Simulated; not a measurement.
LiCoC₂: reading a single point

```
Li Co C
1.0
     1.41428    2.44961    0.00000
    -1.41428    2.44961    0.00000
     0.00000   -1.63307    4.70555
Li Co C
1 1 2
Direct
  0.50000 0.50000 0.50000
  0.00000 0.00000 0.00000
  0.25920 0.25920 0.77760
  0.74080 0.74080 0.22240
```

Single point with PBE, no spin polarisation. Cutoff 420 eV, PAW datasets, 10×10×10 Γ-centred k mesh, fermi-dirac filling (width 0.1 eV).

**Formation energy.** 1.11 eV an atom against the elements' usual phases (free molecules for gases, crystals otherwise, with no correction for O₂ or N₂), so at this geometry it isn't bound against them. Relaxing would lower it.
**Forces.** The largest is on C3 (and as large on other atoms): 0.70 eV/Å, components (0.00, 0.00, 0.70). It makes 57° with the line to a nearest neighbour, Co2 at 1.94 Å.
**At the Fermi level.** It is a metal, with about 2.8 states/eV a cell as the mean within 0.25 eV of the Fermi level, mostly C p (58 %) and Co d (35 %).
**Contacts.** Co–C at 1.94 Å: least valence density 0.77 e/Å³ and ELF 0.41 there. Li–C at 2.09 Å: least valence density 0.16 e/Å³ and ELF 0.04 there. These are pseudo-fields; inside the PAW spheres they differ from the all-electron ones.

Origin: a known structure type with other elements, at an estimated volume, so it need not be a known compound. Caveats: no spin polarisation, so a magnetic state may lie lower.

Time and hardware: the run behind this (4 atoms in its input) took 26 s of wall time on one thread (processor not recorded). The program was a development build.
